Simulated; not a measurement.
Molecular dynamics on a 2×2×2 supercell (32 atoms) of LuGaN₂ (ordering on rocksalt), relaxed with r2SCAN. Forces come from r2SCAN in a PAW code: a Langevin thermostat at fixed volume, 200 K, steps of 3 fs. Computed, non-magnetic; the trajectory is short and the cell small, so nothing here is a converged average. The structure comes from a prototype and may be hypothetical.

```yaml
crystal:
  lattice:
    - [6.434118942, 0.0, 0.0]
    - [0.0, 6.434118942, 0.0]
    - [0.0, 0.0, 9.1090531467]
  atoms:
    - { symbol: Ga, position: [0.0, 0.0, 0.0] }
    - { symbol: "N", position: [0.0, 0.0, 0.25] }
    - { symbol: Lu, position: [0.25, 0.25, 0.25] }
    - { symbol: "N", position: [0.25, 0.25, 0.0] }
    - { symbol: Ga, position: [0.0, 0.0, 0.5] }
    - { symbol: "N", position: [0.0, 0.0, 0.75] }
    - { symbol: Lu, position: [0.25, 0.25, 0.75] }
    - { symbol: "N", position: [0.25, 0.25, 0.5] }
    - { symbol: Ga, position: [0.0, 0.5, 0.0] }
    - { symbol: "N", position: [0.0, 0.5, 0.25] }
    - { symbol: Lu, position: [0.25, 0.75, 0.25] }
    - { symbol: "N", position: [0.25, 0.75, 0.0] }
    - { symbol: Ga, position: [0.0, 0.5, 0.5] }
    - { symbol: "N", position: [0.0, 0.5, 0.75] }
    - { symbol: Lu, position: [0.25, 0.75, 0.75] }
    - { symbol: "N", position: [0.25, 0.75, 0.5] }
    - { symbol: Ga, position: [0.5, 0.0, 0.0] }
    - { symbol: "N", position: [0.5, 0.0, 0.25] }
    - { symbol: Lu, position: [0.75, 0.25, 0.25] }
    - { symbol: "N", position: [0.75, 0.25, 0.0] }
    - { symbol: Ga, position: [0.5, 0.0, 0.5] }
    - { symbol: "N", position: [0.5, 0.0, 0.75] }
    - { symbol: Lu, position: [0.75, 0.25, 0.75] }
    - { symbol: "N", position: [0.75, 0.25, 0.5] }
    - { symbol: Ga, position: [0.5, 0.5, 0.0] }
    - { symbol: "N", position: [0.5, 0.5, 0.25] }
    - { symbol: Lu, position: [0.75, 0.75, 0.25] }
    - { symbol: "N", position: [0.75, 0.75, 0.0] }
    - { symbol: Ga, position: [0.5, 0.5, 0.5] }
    - { symbol: "N", position: [0.5, 0.5, 0.75] }
    - { symbol: Lu, position: [0.75, 0.75, 0.75] }
    - { symbol: "N", position: [0.75, 0.75, 0.5] }
kpoints:
  mp_grid: { grid: [2, 2, 2] }
hamiltonian:
  xc: r2scan
scf:
  occupations: { method: fermi_dirac, width: 0.02 }
md:
  ensemble: nvt_langevin
  temperature: 200
  timestep: 3.0
  n_steps: 30
  initial_velocities: maxwell_boltzmann
  seed: 5213
```

Command: `dft run input.yaml --threads 4 --pin off --max-ram 3686MiB --backend cpu --events-out ev --progress --plain --runs-dir out`. It ended after 7.7 min on 4 threads of Arm Neoverse V2 (shared host); peak host memory 2.9 GiB.

```csv
step,t (fs),T (K),free energy F from step 0 (meV/atom),kinetic energy (meV/atom),largest force (eV/Å)
0,0,194,0.0,25.0,0.00
1,3,196,0.9,25.3,0.54
2,6,176,3.4,22.7,1.05
3,9,148,6.2,19.1,1.45
4,12,132,8.5,17.0,1.67
5,15,139,9.4,17.9,1.64
6,18,139,9.0,18.0,1.42
7,21,145,7.9,18.8,1.09
8,24,171,6.6,22.0,0.84
9,27,190,6.2,24.5,0.92
10,30,183,6.9,23.7,1.00
11,33,199,8.0,25.7,1.20
12,36,189,8.4,24.5,1.55
13,39,203,7.6,26.2,1.72
14,42,218,4.8,28.2,1.68
```

The temperature starts at 194 K, is lowest at step 4 (132 K, 12 fs) and ends at 218 K. The atoms start on their lattice sites with kinetic energy alone, so much of it first passes into potential energy. By the last step the atoms have moved 0.13 Å in the root mean square, the drift of the whole cell taken out, 0.31 Å at most. The job's limit cut the run after 14 of 30 steps.

Positions (Å) and forces (eV/Å) at step 14:
```
Ga   0.004   0.033  -0.006    -0.493   0.507  -0.321
N   -0.012   0.004   2.307     0.013   0.434   0.035
Lu   1.547   1.582   2.282     0.507   0.429  -0.088
N    1.537   1.922  -0.013    -0.471  -0.266   0.366
Ga   0.059  -0.050   4.583    -0.280   0.050  -0.266
N    0.056   0.034   6.959    -0.437  -0.590  -0.029
Lu   1.643   1.564   6.805    -0.468   0.249   0.447
N    1.610   1.648   4.578     0.469  -0.146  -0.342
Ga  -0.064   3.259  -0.003    -0.004  -0.579  -0.041
N   -0.018   3.298   2.513    -0.140  -0.763   0.144
Lu   1.583   4.816   2.289     0.307   0.162   0.489
N    1.838   4.808   0.106     0.107   0.455  -1.617
Ga  -0.005   3.274   4.607     0.117  -0.124  -0.493
N    0.008   3.228   6.625    -0.226   0.188   0.106
Lu   1.596   4.779   6.826    -0.235   0.286   0.296
N    1.553   4.946   4.561     0.653   0.415   0.511
Ga   3.221  -0.135  -0.036     0.138  -0.399   0.444
N    3.232   0.033   2.201    -0.182   0.199  -0.285
Lu   4.809   1.662   2.291    -0.258  -0.373   0.223
N    4.985   1.745   0.035    -0.282   0.489  -0.180
Ga   3.218   0.034   4.588     0.381  -0.131  -0.168
N    3.210  -0.013   6.876     0.338   0.024   0.733
Lu   4.866   1.632   6.823    -0.037  -0.586   0.548
N    4.747   1.589   4.626    -0.543  -0.075  -0.889
Ga   3.124   3.176  -0.029    -0.609  -0.527   0.130
N    3.147   3.220   2.303     0.931   0.049   0.580
Lu   4.826   4.853   2.275    -0.554   0.033   0.448
N    5.106   4.991   0.014    -0.009  -0.647  -0.106
Ga   3.212   3.154   4.552     0.140  -0.381  -0.390
N    3.196   3.156   6.914     0.693   1.062   0.000
Lu   4.770   4.813   6.821     0.737   0.143   0.200
N    4.807   4.935   4.608    -0.300   0.414  -0.483
```
